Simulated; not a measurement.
Bulk RhI3, relaxed with the unnamed program at the r²SCAN+D4 level (PAW):

```cif
data_I6Rh2
_chemical_formula_sum 'Rh2 I6'
_space_group_name_H-M_alt 'P 1'
_space_group_IT_number 1
_cell_length_a 6.82197
_cell_length_b 6.82197
_cell_length_c 6.90539
_cell_angle_alpha 98.767
_cell_angle_beta 98.767
_cell_angle_gamma 119.991
loop_
_space_group_symop_operation_xyz
  'x, y, z'
loop_
_atom_site_label
_atom_site_type_symbol
_atom_site_fract_x
_atom_site_fract_y
_atom_site_fract_z
_atom_site_occupancy
Rh1 Rh 0.83336 0.16664 0.00000 1
Rh2 Rh 0.16664 0.83336 0.00000 1
I1 I 0.92371 0.57010 0.22849 1
I2 I 0.07629 0.42990 0.77151 1
I3 I 0.42990 0.07629 0.77151 1
I4 I 0.57010 0.92371 0.22849 1
I5 I 0.21677 0.21677 0.23127 1
I6 I 0.78323 0.78323 0.76873 1
```

Task: One layer is taken out and relaxed. What does that cost?

Result: 64 meV/atom, or 13 meV/Å² of layer.

Task: What lattice and gap has the free layer?

Result: a = 6.820 Å; gap 1.53 eV, indirect.

Space group P-31m (honeycomb of octahedra). The layer was cut from a bulk entry of the Materials Project (measured or hypothetical); whether that bulk phase is the ambient one, and whether the layer has been isolated, was not checked. The cell was relaxed with r²SCAN+D4 under the symmetry of its start; its stability against distortions is not shown here. The run is not spin-polarised. Scalar-relativistic: spin–orbit coupling is off unless named, which matters more the heavier the elements.

Potentials: the later of the program's two PAW sets.
